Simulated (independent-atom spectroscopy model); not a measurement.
TbRh: electron backscattering and penetration

Material: TbRh, density 10.898 g/cm³ (from a cell in the Crystallography Open Database). Monte Carlo simulation with 6000 electron tracks, free-atom Dirac elastic cross sections and the Joy-Luo stopping power; no straggling, secondaries or channelling.

Input settings:

```yaml
task: "sem"
elements: ["Tb", "Rh"]
counts: [1, 1]
density: 10.898   # g/cm^3
beam_energy: [7, 10, 15]   # keV
tilt: 0   # deg
```

Beam tilt 0° from the normal.

| beam (keV) | backscatter coefficient | mean exit energy / beam energy | depth holding 99 % of tracks (nm) | median deposition depth (nm) | radius holding 90 % of exits (nm) |
| --- | --- | --- | --- | --- | --- |
| 7 | 0.41 | 0.75 | 170 | 50 | 84 |
| 10 | 0.41 | 0.75 | 300 | 88 | 150 |
| 15 | 0.42 | 0.75 | 560 | 160 | 290 |

Run: 1.1 s of CPU time on 1 thread of Intel(R) Xeon(R) Processor @ 2.60GHz (shared host), peak memory 0.87 GiB.
